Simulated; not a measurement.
Is this Al3NiIr stable against decomposition?

Computed with DFT PBE, scalar-relativistic, plane waves, PAW. All cells share a 420 eV cutoff and Γ-centred k meshes spaced at most about 0.3 Å⁻¹ (about 0.25 or finer for metals, 2π included). Spin is collinear in cells that carry moments; the others ran without spin or lost their moments.

Energies over the elements count from the elements' standard structures at the same level, with no fitted energy shifts.

Temperature and zero-point effects are left out. Spin–orbit coupling, which can matter for Ir, is left out. Another magnetic order may lie lower.

The competitors are the elements and 14 reference phases of this chemical system (from databases or known types, among them Al2Ni3, Al3Ir, Al3Ni, Al3Ni2, Al3Ni5, Al4Ni3, Al9Ir2, AlIr), relaxed at the same level; other known phases may be missing.

The candidate was reached from: CeRu3C type (Pm-3m).

```
CELL_PARAMETERS angstrom
4.66770 0.00000 0.00000
0.00000 4.66770 0.00000
0.00000 0.00000 4.66770
ATOMIC_POSITIONS crystal
Al 0.50000 0.00000 0.00000
Al 0.00000 0.50000 0.00000
Al 0.00000 0.00000 0.50000
Ir 0.00000 0.00000 0.00000
Ni 0.50000 0.50000 0.50000
```

Problem. Where does it stand against these competitors?

Solution. Not stable. Its formation energy is 0.201 eV/atom. The lowest competing mixture at this composition is this:

| phase | space group | source | share of atoms | ΔE_f (eV/atom) |
| --- | --- | --- | --- | --- |
| AlIr | Pm-3m (No. 221) | Materials Project | 0.3000 | -0.925 |
| Al3Ir | P6_3/mmc (No. 194) | Materials Project | 0.2000 | -0.650 |
| Al3Ni2 | P-3m1 (No. 164) | Materials Project | 0.5000 | -0.612 |

The mixture lies at -0.714 eV/atom, and the candidate lies 0.92 eV/atom above it (0.91 eV/atom from unrounded values). The candidate matches no cell in the subsets of the Crystallography Open Database and the Materials Project at hand. A phase this far over the hull is unlikely to be made. It has the antiperovskite type. It carries parallel moments up to 0.5 μB.
